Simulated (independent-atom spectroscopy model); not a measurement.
Calculated: angle-resolved photoelectron peak ratio of a uniform film on a substrate, with effective attenuation lengths from TPP-2M inelastic mean free paths (nominal band gaps) corrected for elastic scattering by the single-scattering albedo, Dirac-Hartree-Slater cross sections, magic-angle geometry in the dipole approximation. Angles are from the surface normal. Film Ga₂O₃ (5.3 g/cm³) on Si (2.33 g/cm³), photon energy 1486.7 eV, peaks Ga 2p3/2 (film) and Si 2s (substrate).

Attenuation lengths: 0.748 nm for the film peak in the film, 2.12 nm for the substrate peak in the film and 2.75 nm in the substrate.

Task: The model is R = R∞·[1 − exp(−d/(L_f cos θ))]/exp(−d/(L_s cos θ)), with L_f and L_s the lengths of the film and substrate peaks in the film, and R∞ = 4.133 the ratio of the two bulk signals. How thick is the film?

| emission angle (°) | film/substrate ratio |
| --- | --- |
| 0 | 14.4 |
| 10 | 14.7 |
| 20 | 15.7 |
| 30 | 17.7 |
| 40 | 21.6 |
| 45 | 24.9 |
| 50 | 29.9 |
| 55 | 38.1 |

Result: d = 2.7 nm. At normal emission 1 − exp(−d/L_f) = 0.973 and exp(−d/L_s) = 0.280, which gives R ≈ 14.4.
